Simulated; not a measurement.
In r²SCAN in a plane-wave PAW code, In$_{3}$Ru in the tetragonal phase (P4_2/mnm; In on 8j, In on 4c, Ru on 4f) relaxes to a = 7.022 Å, c = 7.298 Å. Its formation energy from the elements is -0.24 eV/atom, with no fitted shifts.

The Kohn–Sham gap is 0.38 eV (indirect). The valence maximum lies on the A–Z line, 12 % of the way from A and the conduction minimum on the Γ–Z line, 78 % of the way from Γ (2 equivalent valleys).

The first step of the workflow began from a Materials Project structure, measured or hypothetical; the Crystallography Open Database copy checked does not list it. Whether it is the stable phase at ambient conditions was not checked. The r²SCAN relaxation kept the symmetry of its start; its stability against distortions is not shown here. The run is not spin-polarised. The references are the lowest solids computed at this level, not always the standard phases. Scalar-relativistic: spin–orbit coupling is off unless named, which matters more the heavier the elements.

Potentials: the later of the program's two PAW sets.
